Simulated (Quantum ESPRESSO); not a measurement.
# One site, several elements, in a cell on a zincblende or diamond lattice

These are calculations, not measurements. They come from pw.x of Quantum ESPRESSO 7.5, a plane-wave density functional program, with PseudoDojo standard norm-conserving files (v0.5 for PBE, v0.4.1 for LDA and PBEsol). The cells are made up: elements, strain and atom displacements were drawn at random, and nothing was relaxed. There is no spin polarisation, spin-orbit coupling or dispersion term.

The cell has 8 sites of a zincblende or diamond lattice. Sites 1 to 4 hold N X Ge Si; sites 5 to 8 hold Si Si Si Ge. Cell vectors in Å: (5.442, 0.000, 0.000); (0.000, 5.442, 0.000); (0.000, 0.000, 5.442). Settings: PBE, cutoff 1143 eV, 6 x 6 x 6 k mesh shifted by half a step, Fermi-Dirac smearing of 0.1 eV.

Each run puts another element on the site marked X, in the same cell with the same positions. Its first shell holds Si3Ge at a mean distance of 2.34 Å. The radii are handbook covalent radii, typed from memory.

| element | covalent radius (Å) | P (GPa) | mean outward force on its neighbours (eV/Å) |
| --- | --- | --- | --- |
| B | 0.84 | -10.28 | -1.846 |
| Al | 1.21 | 0.02 | 1.108 |
| In | 1.42 | 5.54 | 2.744 |
| Ga | 1.22 | ? | ? |

A rerun of one of these cells at 1437 eV and k mesh 8 x 8 x 8 moved values by no more than 0.003 eV in the cell's energy, 0.03 GPa in stress and 0.014 eV/Å in force.

## Worked fit

A straight line through the runs shown gives P = -33.2 + 27.3 r GPa, with r in Å, an error of 0.5 on the slope and a scatter of 0.17 GPa. Three runs leave one degree of freedom, so neither the error nor the scatter is to be trusted.

## Withheld run

Question: what pressure should Ga give?

The line gives 0.1 GPa. The calculation gave -1.25 GPa. The radius alone does not predict this run.

```
element,covalent radius (Å),P (GPa),mean outward force on its neighbours (eV/Å)
Ga,1.22,-1.25,0.749
```